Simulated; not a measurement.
A plane-wave DFT run (scalar-relativistic PAW potentials unless the input names others): input and command.

```yaml
crystal:
  lattice:
    - [0.0, 4.0706023386, 4.0706023386]
    - [4.0706023386, 0.0, 4.0706023386]
    - [4.0706023386, 4.0706023386, 0.0]
  atoms:
    - { symbol: Cs, position: [0.75, 0.75, 0.75] }
    - { symbol: Ba, position: [0.0, 0.0, 0.0] }
    - { symbol: Pd, position: [0.3745934237, 0.8762197289, 0.3745934237] }
    - { symbol: Pd, position: [0.3745934237, 0.3745934237, 0.8762197289] }
    - { symbol: Pd, position: [0.3745934237, 0.3745934237, 0.3745934237] }
    - { symbol: Pd, position: [0.8762197289, 0.3745934237, 0.3745934237] }
basis:
  ecutwfc: 420
kpoints:
  mp_grid: { grid: [8, 8, 8] }
hamiltonian:
  xc: pbe
  pseudopotentials: { kind: nc }
scf:
  occupations: { method: gaussian, width: 0.1 }
  max_iter: 60
output:
  forces: true
  eigenvalues: true
  stress: true
magnetization:
  spin_polarized: true
  spin_orbit: true
```

```bash
dft run input.yaml --threads 1 --pin off --max-ram 2560MiB --backend cpu --events-out ev --progress --plain --runs-dir out
```

**Question.** What is wrong with this input?

**Answer.** The program refuses it, because of spin-orbit coupling on scalar files and without noncollinear: true (magnetization: not typed → {"spin_polarized": true, "spin_orbit": true}; hamiltonian.pseudopotentials: not typed → {"kind": "nc"}). Without those keys it is accepted.

Abridged log:
```
Error: 2 input errors — fix all and re-run
  1. inconsistent input (magnetization.spin_orbit, magnetization.noncollinear): true requires noncollinear: true — spin–orbit coupling acts on 2-spinor wavefunctions; set both flags
  2. inconsistent input (magnetization.spin_orbit, hamiltonian.pseudopotentials.kind): true requires a fully-relativistic hamiltonian.pseudopotentials.kind (nc_fr or paw_fr), or kind: all_electron without datasets and paw, which then solves Dirac's equation on LAPW. paw_fr resolves this project's PAW files (source: dft) by j as it reads them
```